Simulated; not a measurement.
TaNO in space group P2_1/c (No. 14; Ta on 4e, N on 4e, O on 4e) at seven volumes, PBEsol (plane waves, PAW), shape and atoms relaxed at each. One row is withheld.

| V (Å³/atom) | P (GPa) | gap on the k-mesh (eV) |
|---|---|---|
| 9.615 | 31.15 | 1.72 |
| 9.932 | 19.94 | 1.77 |
| 10.249 | 9.35 | 1.83 |
| 10.566 | 0.00 | 1.87 |
| 10.883 | -7.95 | 1.89 |
| 11.200 | ? | ? |
| 11.517 | -19.26 | 1.96 |

### Question
Fit the shown pressures and predict the withheld one.

### Answer
P = (3/2)B₀(x^(7/2) − x^(5/2))[1 + (3/4)(B′ − 4)(x − 1)] with x = (V₀/V)^(2/3). Least squares on the six rows gives V₀ = 10.574 Å³/atom, B₀ = 273 GPa, B′ = 4.11. At V = 11.200, x = 0.9624 and P = -13.95 GPa. The run itself gave -14.46 GPa.

### Question
Do the same for the gap.

### Answer
A parabola in y = ln(V/V₀) gives E_g = 1.87 + (1.3)y + (-3)y² eV; at y = 0.0575 that is 1.93 eV. The run gave 1.92 eV.

The first step of the workflow began from a Materials Project structure, measured or hypothetical; the Crystallography Open Database files this formula in space group No. 14, but the cells were not matched. Whether it is the stable phase at ambient conditions was not checked. Symmetry was held in the PBEsol relaxation; whether a distortion lowers the energy is not shown. No spin polarisation was allowed. Spin–orbit coupling is left out wherever it is not named.

Potentials: the later of the program's two PAW sets.
